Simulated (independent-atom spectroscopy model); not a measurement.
Ion backscattering of SmClO

Material: SmClO, density 6.289 g/cm³ (from a cell in the Crystallography Open Database). Simulated ion backscattering from a thin film (Rutherford cross sections with L'Ecuyer screening, mean atomic weights, no energy loss or resonances); ideal resolution, and atoms about as light as the ion give no peak.

Conditions: 2.3 MeV ⁴He ions, scattering angle 120°.

```
energy (keV)  assignment  relative intensity  kinematic factor  cross section (b/sr)
        1066           O                 1.6            0.4635                 0.104
        1636          Cl                 7.5            0.7115                 0.495
        2123          Sm               100.0            0.9232                  6.62
```
